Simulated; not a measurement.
The relaxed structure here is a generated cell of WS2: the first start was made by a random draw of sites in a space group, and the end was not matched to a known phase here, so it may be hypothetical. Known forms of WS2 include space group No. 194.

One stationary structure of WS$_{2}$. Space group P4/mmm (No. 123). Calculation: r2SCAN (plane waves to 500 eV, PAW, scalar-relativistic).

Space group P4/mmm (No. 123); a = 3.457 Å, b = 3.457 Å, c = 4.597 Å, α = 90.00°, β = 90.00°, γ = 90.00°

| atom | site | symmetry | x | y | z |
|---|---|---|---|---|---|
| S | 1a | 4/mmm | 0.0000 | 0.0000 | 0.0000 |
| S | 1d | 4/mmm | 0.5000 | 0.5000 | 0.5000 |
| W | 1b | 4/mmm | 0.0000 | 0.0000 | 0.5000 |

Volume per atom: 18.31 Å³
Band gap: zero (metallic)
Density of states at the Fermi level: about 0.56 states/eV/atom (0.05 eV Fermi–Dirac broadening, 13×13×10 k-mesh)
Shortest distances: S–W 2.30 Å; S–S 3.36 Å; W–W 3.46 Å
k-mesh: 13×13×10

No spin polarisation in the result.

The run could not lose the symmetry of its start, so the end can be a saddle point.
